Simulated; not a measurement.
HfO2:
Space group P4₂/nmc, origin choice 1 (No. 137); a = b = 3.604 Å, c = 5.265 Å, α = β = γ = 90.00°

```
atom  site  symmetry       x       y       z
----  ----  --------  ------  ------  ------
Hf      2a      -4m2  0.0000  0.0000  0.0000
O       4d      2mm.  0.0000  0.5000  0.1933
```

Relaxed at zero pressure with PBE in a plane-wave PAW code.

### Question
The volume is raised by 3 % and shape and atoms relax at that volume. What pressure results, and how do the axes share the change?

### Answer
-4.5 GPa; a 0.7 %, b 0.7 %, c 1.6 %; the energy rises by 5 meV/atom.

### Question
The gap sampled on the k-mesh is 4.68 eV before. And after?

### Answer
4.68 eV.

### Question
Give the new structure.

### Answer

Space group P4₂/nmc, origin choice 1 (No. 137); a = 3.6286 Å, b = 3.6286 Å, c = 5.3501 Å, α = 90.00°, β = 90.00°, γ = 90.00°

```json
[
 {"atom": "Hf", "site": "2a", "symmetry": "-4m2", "x": "0.0000", "y": "0.0000", "z": "0.0000"},
 {"atom": "O", "site": "4d", "symmetry": "2mm.", "x": "0.0000", "y": "0.5000", "z": "0.1866"}
]
```

The phase is kept; no other phase was compared at this pressure.

Space group P4_2/nmc. This is a known high-temperature phase of the composition, computed here at zero pressure and temperature. Symmetry was held in the PBE relaxation; phonons on a q-mesh show weakly imaginary modes. The run is not spin-polarised. Spin–orbit coupling is left out wherever it is not named.

Potentials: the later of the program's two PAW sets.
